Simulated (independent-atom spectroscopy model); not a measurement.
## Ion backscattering of Hf₂CuSb₃

Material: Hf₂CuSb₃, density 9.872 g/cm³ (from a cell in the Crystallography Open Database). Calculated for a thin film: kinematic factor at the mean atomic weight, Rutherford cross section in the laboratory frame with L'Ecuyer screening, area = atoms × cross section. Energy loss, isotope splitting and nuclear resonances are left out, resolution is ideal, and atoms about as light as the ion give no peak.

Input settings:

```yaml
task: "rbs"
elements: ["Hf", "Cu", "Sb"]
counts: [2, 1, 3]
density: 9.872   # g/cm^3
ion: "He"
ion_energy: 1.5   # MeV
scattering_angle: 120   # deg
```

Conditions: 1.5 MeV ⁴He ions, scattering angle 120°.

| energy (keV) | assignment | relative intensity | kinematic factor | cross section (b/sr) |
| --- | --- | --- | --- | --- |
| 1241 | Cu | 8.2 | 0.8276 | 3.41 |
| 1359 | Sb | 75.8 | 0.9061 | 10.5 |
| 1402 | Hf | 100.0 | 0.9349 | 20.8 |

Problem. How do the shares of the listed intensity compare with the atomic fractions?

Solution. Hf: 54.4 % of the intensity, 33.3 % of the atoms; Sb: 41.2 % of the intensity, 50.0 % of the atoms; Cu: 4.5 % of the intensity, 16.7 % of the atoms. The Rutherford cross section grows roughly as Z².
